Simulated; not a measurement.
## RaRh (CuAu-type structure)

Method: PBE, scalar-relativistic; no spin polarisation; PAW, 600 eV, 8×8×10 k-mesh, Gaussian smearing of 0.05 eV; PAW files: the program's generated set soft_2.

```
Ra Rh
1.0
     4.00958    0.00000    0.00000
     0.00000    4.00958    0.00000
     0.00000    0.00000    3.95791
Ra Rh
1 1
Direct
  0.00000 0.00000 0.00000
  0.50000 0.50000 0.50000
```

The cell came from substitution into a structure type; no database entry of this phase was matched, which doesn't show that none exists.

At this volume the pressure is -3.4 GPa, so the search was stopped short, and this level's equilibrium lies at a smaller volume.

The cell has space group P4/mmm (read at 0.01 Å). In it the stress is -3.42, -3.42, -3.38, 0.00, 0.00, 0.00 GPa and the largest force component 0.000 eV/Å. Each change below starts from this cell, without further relaxation. Stress is in GPa, positive in compression, in the order xx, yy, zz, yz, xz, xy; energies are counted from the cell above and are free energies with the smearing's entropy, which match forces and stress in a metal.

Problem. One atom was moved along a Cartesian axis, and these forces appeared. Which atom, and about how far?
| atom | Fx (eV/Å) | Fy | Fz |
| --- | --- | --- | --- |
| Ra1 | 0.000 | 0.000 | -0.049 |
| Rh2 | 0.000 | 0.000 | 0.049 |

Solution. Atom 1 (Ra) is moved by 0.05 Å along z; the energy changes by 1.2 meV per cell. Moving the other atom the opposite way is the same thing.

Problem. One atom was moved along a Cartesian axis, and these forces appeared. Which atom, and about how far?
| atom | Fx (eV/Å) | Fy | Fz |
| --- | --- | --- | --- |
| Ra1 | 0.000 | -0.195 | 0.000 |
| Rh2 | 0.000 | 0.195 | 0.000 |

Solution. Atom 1 (Ra) is moved by 0.20 Å along y; the energy changes by 20.1 meV per cell. Moving the other atom the opposite way is the same thing.

Problem. What stress follows from an engineering strain of 3 % in xy, atoms carried along?

Solution. -3.42, -3.42, -3.35, 0.00, 0.00, -0.13 GPa; the energy changes by 0.4 meV per cell. So small a shear stiffness is near an instability, and in a metal within what the mesh can shift.
The change of the stress over the strain gives a clamped-atom stiffness of about 4.2 GPa for this component.

Problem. What stress follows from an engineering strain of -2 % in yz, atoms carried along?

Solution. -3.42, -3.42, -3.37, 0.10, 0.00, 0.00 GPa; the energy changes by 0.3 meV per cell. So small a shear stiffness is near an instability, and in a metal within what the mesh can shift.
The change of the stress over the strain gives a clamped-atom stiffness of about 5.2 GPa for this component.

Problem. All atoms and the cell are disturbed at random:
```
CELL_PARAMETERS angstrom
3.98057 0.02555 -0.02831
0.02555 4.03232 0.00099
-0.02794 0.00097 4.03574
ATOMIC_POSITIONS crystal
Ra 0.02637 0.98144 0.97817
Rh 0.47363 0.51856 0.52183
```
Give the energy change, the stress and the forces.

Solution. 72.4 meV per cell; stress -3.24, -3.39, -3.62, 0.10, -0.07, -0.15 GPa.
| atom | Fx (eV/Å) | Fy | Fz |
| --- | --- | --- | --- |
| Ra1 | -0.185 | 0.147 | 0.161 |
| Rh2 | 0.185 | -0.147 | -0.161 |

Problem. All atoms and the cell are disturbed at random:
```xyz
2
Lattice="4.0387 -0.0158 -0.0042 -0.0158 4.0573 -0.0453 -0.0041 -0.0447 4.0205" Properties=species:S:1:pos:R:3 pbc="T T T"
Ra    0.0544    0.0033    0.0142
Rh    1.9550    1.9951    1.9714
```
Give the energy change, the stress and the forces.

Solution. 59.3 meV per cell; stress -4.08, -4.11, -4.15, 0.09, 0.02, 0.03 GPa.
```
atom  Fx (eV/Å)      Fy      Fz
 Ra1     -0.095  -0.009  -0.025
 Rh2      0.094   0.009   0.025
```

No spin–orbit coupling, a notable omission for heavy elements.

Timing: 7 timed runs behind this (PBE single point; inputs of 2 atoms) took 23 s to 1.7 min of wall time each (median 43 s), on 2 threads (processor not recorded). The program was a development build.
